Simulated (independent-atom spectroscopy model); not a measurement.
## X-ray reflectivity of WS₂ / VO₂ / PbS / InP / SiO₂

Simulated: specular X-ray reflectivity by Parratt recursion with Névot-Croce roughness and Henke factors; no beam divergence or background; θ is the grazing angle of incidence, not 2θ. Photon energy 8047.8 eV; layers from the top.

```
layer  density (g/cm³)  thickness (nm)  roughness of its top (nm)
  WS₂             6.56            22.5                       0.81
  VO₂             4.13             1.7                       0.28
  PbS             6.49             5.3                       0.57
  InP             4.32              21                        0.5
 SiO₂              2.2       substrate                       0.98
```

| θ (°) | log₁₀ R |
| --- | --- |
| 0.07 | -0.01 |
| 0.09 | -0.02 |
| 0.11 | -0.02 |
| 0.13 | -0.03 |
| 0.15 | -0.03 |
| 0.17 | -0.04 |
| 0.19 | -0.04 |
| 0.21 | -0.05 |
| 0.23 | -0.06 |
| 0.25 | -0.07 |
| 0.27 | -0.08 |
| 0.29 | -0.10 |
| 0.31 | -0.15 |
| 0.33 | -0.24 |
| 0.35 | -0.50 |
| 0.37 | -0.88 |
| 0.39 | -0.96 |
| 0.41 | -1.25 |
| 0.43 | -1.36 |
| 0.45 | -1.49 |
| 0.47 | -1.58 |
| 0.49 | -1.48 |
| 0.51 | -1.59 |
| 0.53 | -2.11 |
| 0.55 | -2.56 |
| 0.57 | -2.11 |
| 0.59 | -2.01 |
| 0.61 | -2.02 |
| 0.63 | -2.01 |
| 0.65 | -2.13 |
| 0.67 | -2.58 |
| 0.69 | -3.78 |
| 0.71 | -2.84 |
| 0.73 | -2.51 |
| 0.75 | -2.51 |
| 0.77 | -2.57 |
| 0.79 | -2.61 |
| 0.81 | -2.76 |
| 0.83 | -3.21 |
| 0.85 | -3.96 |
| 0.87 | -3.39 |
| 0.89 | -3.16 |
| 0.91 | -3.23 |
| 0.93 | -3.30 |
| 0.95 | -3.20 |
| 0.97 | -3.16 |
| 0.99 | -3.32 |
| 1.01 | -3.65 |
| 1.03 | -3.92 |
| 1.05 | -4.08 |

The reflectivity stays below one half from 0.35° on. Away from its ends the grid shows 5 minima deeper than 0.02 in log₁₀ R, and log₁₀ R is -4.1 at 1.05°.
